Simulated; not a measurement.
Question: C in space group R-3m (No. 166; Pearson symbol hR14) is relaxed with plane-wave PAW r²SCAN. What lattice parameters of the conventional cell result?

Answer: a = 2.513 Å, c = 43.342 Å.

Question: Give the free coordinates with the occupied sites.

Answer: In one choice of origin and axes:

```csv
atom,site,symmetry,x,y,z
C,6c,3m,0.0000,0.0000,0.0895
C,6c,3m,0.0000,0.0000,0.0534
C,6c,3m,0.0000,0.0000,0.2919
C,6c,3m,0.0000,0.0000,0.3274
C,6c,3m,0.0000,0.0000,0.2319
C,6c,3m,0.0000,0.0000,0.1963
C,6c,3m,0.0000,0.0000,0.4822
```

Question: Is it a metal or does it have a gap at this level?

Answer: A gap of 4.64 eV, indirect.

The start of the workflow was typed in or built on a structure type; the Crystallography Open Database files this formula in space group No. 166, but the cells were not matched. It is not the phase usual at ambient conditions (space group No. 194, 227). The cell was relaxed with r²SCAN under the symmetry of its start; its stability against distortions is not shown here.

Potentials: the later of the program's two PAW sets.
